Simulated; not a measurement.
Two-dimensional strain map in MgSb

All numbers below come from DFT PBE, scalar-relativistic, plane waves, PAW. Cutoff 420 eV, Γ-centred 15×15×12 k-points, Gaussian smearing of 0.15 eV. No spin polarisation. Energies are free energies at this smearing, counted from the undisturbed cell; pressure is positive in compression.

The starting cell (as given, not relaxed at this level; it stands at -0.2 GPa, and it needn't be the usual structure):

```
CELL_PARAMETERS angstrom
3.69637 0.00000 0.00000
-1.84819 3.20115 0.00000
0.00000 0.00000 4.33805
ATOMIC_POSITIONS crystal
Mg 0.00000 0.00000 0.00000
Sb 0.66667 0.33333 0.50000
```

The cell is strained by p along both x and y and by q along z, fractional coordinates fixed. Points are written (p, q).

Energy above the undisturbed cell in meV/atom (a dash: not computed):

```csv
p \ q,-0.080,-0.040,0.000,0.040,0.080
-0.080,264.1,?,100.0,62.3,41.7
0.000,46.3,–,0.0,–,?
0.080,18.6,–,69.2,–,164.4
```

Q: Fill in the withheld energies.

A: (-0.080, -0.040): 164.9; (0.000, 0.080): 43.1.

Timing: 11 of the runs behind this (PBE single point; inputs of 2 atoms) took 8.2 to 12 s of wall time each (median 10 s), on one thread (processor not recorded). The program was a development build.
